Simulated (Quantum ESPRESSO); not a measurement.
Field gradients of Ca(BH$_{4}$)$_{2}$ from a PBE PAW density (pw.x of a modified build of Quantum ESPRESSO, JTH datasets) with the all-electron reconstruction of Petrilli and co-workers, 30 Ha, k-mesh 4×4×4 through Γ:

```
CELL_PARAMETERS angstrom
      0.00000     4.39485     6.58907
      3.75122     0.00000     6.58907
      3.75122     4.39485     0.00000
ATOMIC_POSITIONS crystal
  Ca 0.75000 0.75000 0.75000
  Ca 0.50000 0.50000 0.50000
  B  0.97071 0.97071 0.52929
  B  0.52929 0.52929 0.97071
  B  0.27929 0.27929 0.72071
  B  0.72071 0.72071 0.27929
  H  0.05306 0.78254 0.44672
  H  0.78254 0.05306 0.71768
  H  0.71768 0.44672 0.78254
  H  0.44672 0.71768 0.05306
  H  0.19694 0.46746 0.80328
  H  0.46746 0.19694 0.53232
  H  0.53232 0.80328 0.46746
  H  0.80328 0.53232 0.19694
  H  0.12272 0.32744 0.65256
  H  0.32744 0.12272 0.89728
  H  0.89728 0.65256 0.32744
  H  0.65256 0.89728 0.12272
  H  0.12728 0.92256 0.59744
  H  0.92256 0.12728 0.35272
  H  0.35272 0.59744 0.92256
  H  0.59744 0.35272 0.12728
```
The geometry is a computed Materials Project entry, not a measured one. It is Ca(BH4)2 in Fddd; whether this form has been observed was not checked. Stability against distortions was not tested.

Vzz is the sum of three terms, each taken along its main axis: the smooth valence density, the ions (nucleus and frozen core) with the augmentation charges of all other spheres, and the all-electron minus smooth density in the atom's own sphere. The split hangs on the datasets.  Cores are frozen. Against all-electron runs on small test molecules, this scheme's |Vzz| missed by +19 % on B, −3 to +1 % on H. Ca had no test against all-electron runs. Where η passes 0.9 the sign of Vzz means little.

```json
[
 {"site": "Ca (atoms 1, 2)", "smooth valence density": "0.026", "ions and other spheres": "-0.024", "own sphere": "?", "Vzz (a.u.)": "?"},
 {"site": "H1 (atoms 7, 8, 9, 10, 11, 12, …)", "smooth valence density": "-0.191", "ions and other spheres": "0.361", "own sphere": "?", "Vzz (a.u.)": "?"},
 {"site": "H2 (atoms 15, 16, 17, 18, 19, 20, …)", "smooth valence density": "-0.320", "ions and other spheres": "0.504", "own sphere": "?", "Vzz (a.u.)": "?"}
]
```

Task: Some entries are withheld; supply them.

Result: 
- Ca (atoms 1, 2), own sphere: -0.093
- Ca (atoms 1, 2), Vzz (a.u.): -0.091
- H1 (atoms 7, 8, 9, 10, 11, 12, …), own sphere: -0.001
- H1 (atoms 7, 8, 9, 10, 11, 12, …), Vzz (a.u.): 0.169
- H2 (atoms 15, 16, 17, 18, 19, 20, …), own sphere: -0.001
- H2 (atoms 15, 16, 17, 18, 19, 20, …), Vzz (a.u.): 0.183
